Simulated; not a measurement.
# CdI2 (CdI2 type), scan of one atom of the cell

CdI2 (CdI2 type)

```xyz
3
Lattice="4.2465 0.0000 0.0000 -2.1233 3.6776 0.0000 0.0000 0.0000 6.8962" Properties=species:S:1:pos:R:3 pbc="T T T"
Cd     0.0000     0.0000     0.0000
I      0.0000     2.4517     1.7198
I      2.1233     1.2259     5.1764
```

In each cell atom 2 (I, nearest neighbour Cd at 2.995 Å; its periodic images, 4.2 Å or more away, move with it) moves by s·(0.707, 0.707, 0.000) (along Cartesian [110]), the rest being held.

Computed with r2SCAN+rVV10 (plane waves to 500 eV, PAW, scalar-relativistic). k mesh 7×7×4 (Γ-centred), Fermi-Dirac smearing 0.05 eV. E stands for the smeared free energy. Stress and pressure are positive under compression. F∥ is the force on the atom along that direction. F⊥ is the part of the force across the line. CdI2 was relaxed with its symmetry unable to fall. Spin-orbit coupling is left out, though I is heavy. ΔE is measured from the undisplaced structure.

```tsv
s (Å)	ΔE (meV/cell)	F∥ (eV/Å)	P (GPa)	|F⊥| (eV/Å)
-0.900	419	0.850	2.9	1.579
-0.720	277	0.726	2.1	1.068
-0.540	160	0.566	1.3	0.630
-0.360	74	0.392	0.6	0.295
-0.180	19	0.209	0.2	0.079
0.000	0	0.000	0.0	0.000
0.180	23	-0.275	0.2	0.093
0.360	106	-0.671	0.8	0.418
0.540	276	-1.253	2.0	1.072
0.720	572	-2.087	3.8	2.199
0.900	1045	-3.207	6.3	3.988
```

Summary:

| Property | Result |
|---|---|
| Energy at s = 0.900 Å | 1045 meV/cell |
| Force along the line at s = -0.900 Å | 0.850 eV/Å |
| Symmetry of the curve | not even: the positive side lies higher at ±0.900 Å |
| Shape of the curve | a single well with its minimum at or next to zero displacement |
| Force constant k = d²E/ds² at s = 0 (finite differences) | 1.30 eV/Å² |
| Harmonic estimate at the end of the scan | ½ks² = 527 meV/cell against the computed 1045 meV/cell, so the well is stiffer than harmonic there |

The 11 points together took roughly 15 core-minutes.

(For displaced atoms, the force is minus the slope of the energy, and its curvature is a force constant, which sets phonon frequencies.)
